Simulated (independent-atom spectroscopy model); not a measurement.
Simulated ion backscattering from a thin film (Rutherford cross sections with L'Ecuyer screening, mean atomic weights, no energy loss or resonances); ideal resolution, and atoms about as light as the ion give no peak. Conditions: 2 MeV ⁷Li ions, scattering angle 160°.

Question: Which composition gives this spectrum?

```tsv
energy (keV)	relative intensity
1569	34.6
1672	59.4
1754	100.0
```

In this model the signal per atom, relative to the largest, is 0.346 for the peak at 1569, 0.594 for the peak at 1672, 1.00 for the peak at 1754.

A. EuCdPb
B. Eu₂Cd₂Pb
C. Eu₂Cd₂Pb₃
D. Eu₂CdPb

Answer: A. Assignments: 1569 Cd, 1672 Eu, 1754 Pb. Intensity over signal per atom gives Cd 34.6/0.346 ≈ 100, Eu 59.4/0.594 ≈ 100, Pb 100.0/1.00 ≈ 100, in the ratio 1 : 1 : 1.
